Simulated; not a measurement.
HfO$_{2}$ (rutile, P4_2/mnm) under volume change, PBEsol (plane waves, PAW), shape and atoms relaxed at each volume.

```
V (Å³/atom)  E − E(relaxed) (meV/atom)  P (GPa)  gap on the k-mesh (eV)
-----------  -------------------------  -------  ----------------------
11.363                            81.5    25.26                    4.23
11.737                            34.2    15.46                    4.10
12.112                             8.1     7.12                    3.99
12.487                             0.0     0.00                    3.89
12.861                             7.3    -6.05                    3.81
13.236                            27.5   -11.12                    3.74
13.610                            58.6   -15.34                    3.69
```

Q: What does a third-order Birch–Murnaghan fit give for V₀, B₀ and B′?

A: V₀ = 12.49 Å³/atom, B₀ = 217 GPa, B′ = 4.5.

Q: How does the gap respond to pressure near equilibrium?

A: dE_g/d ln V ≈ -3.0 eV, so dE_g/dP = −(dE_g/d ln V)/B₀ ≈ 14 meV/GPa (for the gap sampled on this mesh).

The workflow started from a Materials Project entry (that database holds measured and hypothetical structures alike); the Crystallography Open Database copy checked does not list it. It is not the phase usual at ambient conditions, which is monoclinic (P2_1/c, space group No. 14). The cell was relaxed with PBEsol under the symmetry of its start; its stability against distortions is not shown here. No spin polarisation was allowed. Scalar-relativistic: spin–orbit coupling is off unless named, which matters more the heavier the elements.

Potentials: the earlier of the program's two PAW sets. The files were generated under PBE; for other functionals the program regenerates the frozen cores, and for LDA and PBEsol the local potential too.
